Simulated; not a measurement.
AgI:
```cif
data_Ag4I4
_chemical_formula_sum 'Ag4 I4'
_space_group_name_H-M_alt 'F-43m'
_space_group_IT_number 216
_space_group_name_Hall 'F -4 2 3'
_cell_length_a 6.57562
_cell_length_b 6.57562
_cell_length_c 6.57562
_cell_angle_alpha 90.000
_cell_angle_beta 90.000
_cell_angle_gamma 90.000
loop_
_atom_site_label
_atom_site_type_symbol
_atom_site_symmetry_multiplicity
_atom_site_Wyckoff_symbol
_atom_site_fract_x
_atom_site_fract_y
_atom_site_fract_z
_atom_site_occupancy
Ag1 Ag 4 a 0.00000 0.00000 0.00000 1
I1 I 4 d 0.75000 0.75000 0.75000 1
```
(The calculation used a cell of 2 atoms; values per cell refer to that cell.)

Relaxed with DFT-r²SCAN with PAW potentials. Indices refer to the conventional cell of F-43m, a = b = c = 6.5756 Å, α = β = γ = 90.00°.

Task: Simulate the powder diffraction pattern (Cu Kα, λ = 1.54184 Å; lines above 1 %) up to 2θ = 90°.

Result: Simulated powder pattern, Cu Kα, λ = 1.54184 Å (kinematic, ideal powder, no thermal factors, no anomalous dispersion; the 30 strongest lines at most, above 1 %, up to 2θ = 90°):

```csv
2θ (°),d (Å),I/Imax (%),hkl
23.43,3.796,100,(111)
38.73,2.325,79,(220)
45.76,1.983,49,(311)
55.93,1.644,13,(400)
61.47,1.509,20,(331)
70.11,1.342,26,(422)
75.06,1.265,15,(511)+(333)
83.09,1.162,8.4,(440)
87.83,1.111,15,(531)
```

The cell was relaxed with r²SCAN under the symmetry of its start. The run is not spin-polarised. Scalar-relativistic: spin–orbit coupling is off unless named, which matters more the heavier the elements.

Potentials: the earlier of the program's two PAW sets.
